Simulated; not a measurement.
Cl:
Space group Cmce (No. 64); a = 6.188 Å, b = 3.713 Å, c = 7.794 Å, α = β = γ = 90.00°

| atom | site | symmetry | x | y | z |
|---|---|---|---|---|---|
| Cl | 8f | m.. | 0.0000 | 0.3624 | 0.1135 |
(The calculation used a cell of 4 atoms; values per cell refer to that cell.)

Relaxed at zero pressure with LDA (plane waves, PAW).

### Question
The volume is raised by 9 % and shape and atoms relax at that volume. What pressure results, and how do the axes share the change?

### Answer
-1.0 GPa; a 6.2 %, b 1.6 %, c 1.0 %; the energy rises by 7 meV/atom.

### Question
The gap sampled on the k-mesh is 1.86 eV before. And after?

### Answer
1.89 eV.

### Question
Give the new structure.

### Answer

Space group Cmce (No. 64); a = 6.573 Å, b = 3.772 Å, c = 7.873 Å, α = β = γ = 90.00°

| atom | site | symmetry | x | y | z |
|---|---|---|---|---|---|
| Cl | 8f | m.. | 0.0000 | 0.3665 | 0.1127 |

The phase is kept; no other phase was compared at this pressure.

Symmetry was held in the LDA relaxation. The substance is a gas or liquid at ambient conditions; this is its low-temperature solid. The volume lies over 15 % below that of the usual cell of this phase: another minimum, or an error of the functional. A crystal of weakly bound molecules computed without a dispersion correction: the cell and the soft elastic constants depend strongly on that.

Potentials: the later of the program's two PAW sets.
